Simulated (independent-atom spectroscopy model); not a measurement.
**X-ray fluorescence of NaNbCu₂S₄**

Material: NaNbCu₂S₄, density 3.243 g/cm³ (from a cell in the Crystallography Open Database). Calculated with the Sherman equation for a thick sample under monochromatic light: primary fluorescence only, ideal detector. Only a fixed set of main lines is modelled (Kα, Kβ; from Sc Lℓ, Lη, Lα, Lβ1-4,6,15, Lγ1-3; from Gd Mα and Mβ, which are rough), and Siegbahn partners within 80 eV are merged at their weighted mean. Lines under 1 keV or 0.3 % are left out.

Conditions: 30 keV photons, incidence 45°, take-off 45° from the surface.

```csv
energy (keV),assignment,relative intensity,depth (μm)
8.041,"Cu Kα1,2",21.9,22
8.905,"Cu Kβ1,3",3.7,28
16.521,Nb Kα2,51.8,54
16.615,Nb Kα1,100.0,55
18.617,"Nb Kβ1,3",31.3,68
18.952,Nb Kβ2,4.8,70
```

The depth is the 1/e sampling depth of each line in this geometry.

No peak is listed for Na, S: its lines are not excited, lie outside the range or fall under the cut.
